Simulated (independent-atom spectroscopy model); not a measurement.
Model calculation of the refractive index n = 1 − δ + i β from Henke atomic scattering factors, independent atoms; the tables cover 30 eV to 30 keV.

The intended calculation: CaH₈Cl₂O₄, density 1.524 g/cm³, photon energy 2293.2 eV.

**Question.** This was typed. What does the program do?

```yaml
formula: CaH8Cl2O4
density: 1524   # g/cm3
photon_energy: 2293.2   # eV
```

**Answer.** It runs and returns δ = 5.962e-02, β = 2.658e-03. The density was typed in kg/m³, 1000 times too large, and δ and β scale with it. The sound input gives δ = 5.962e-05 and β = 2.658e-06.
